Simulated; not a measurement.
Nb2NTe2:
```
CELL_PARAMETERS angstrom
      3.43243     0.00000     0.00000
     -1.71621     2.97257     0.00000
      0.00000     0.00000    39.00000
ATOMIC_POSITIONS crystal
  Te 0.33333 0.66667 0.42123
  Nb 0.66667 0.33333 0.47355
  N  0.00000 0.00000 0.50000
  Nb 0.33333 0.66667 0.52645
  Te 0.66667 0.33333 0.57877
```
The layer is periodic in x and y and isolated along z.

Relaxed with r²SCAN+D4. Special points in fractions of this cell's reciprocal vectors: Γ (0.000, 0.000, 0.000); M (0.500, 0.000, 0.000); K (0.333, 0.333, 0.000).

**Question.** List the band energies nearest the Fermi level at these points for the unnamed program at the r²SCAN+D4 with spin–orbit coupling level (PAW).

**Answer.** In eV from the Fermi level; about four levels below and three above (degenerate sets whole), none deeper than 8.9 eV; points with the same levels are listed once.

```
k                    below                above
-  -----------------------  -------------------
Γ  -0.69 -0.69 -0.48 -0.48  0.26 0.26 0.57 0.57
M  -1.47 -1.47 -1.27 -1.27  0.71 0.71 0.86 0.86
K  -0.58 -0.58 -0.52 -0.52  1.81 1.81 2.16 2.16
```

Space group P-3m1 (M2XT2 MXene (fcc sites)-type). The layer was typed in or built on a layer type; whether it exists free-standing was not checked. The r²SCAN+D4 relaxation kept the symmetry of its start; whether a distortion lowers the energy is not shown. The workflow began spin-polarised and lost its moments.

Potentials: the later of the program's two PAW sets.
